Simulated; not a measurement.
Question: SiSe2 in space group Ibam (No. 72; Se on 8j, Si on 4a) is relaxed with r²SCAN+D4 in a plane-wave PAW code. What lattice parameters of the conventional cell result?

Answer: a = 5.987 Å, b = 9.746 Å, c = 5.848 Å.

Question: Give the free coordinates with the occupied sites.

Answer: In one choice of origin and axes:

| atom | site | symmetry | x | y | z |
|---|---|---|---|---|---|
| Se | 8j | ..m | 0.2134 | 0.1229 | 0.0000 |
| Si | 4a | 222 | 0.0000 | 0.0000 | 0.2500 |

Question: Is it a metal or does it have a gap at this level?

Answer: A gap of 2.10 eV, indirect.

The r²SCAN+D4 relaxation kept the symmetry of its start; of distortions, only those at the zone centre were tested. Scalar-relativistic: spin–orbit coupling is off unless named, which matters more the heavier the elements.

Potentials: the later of the program's two PAW sets.
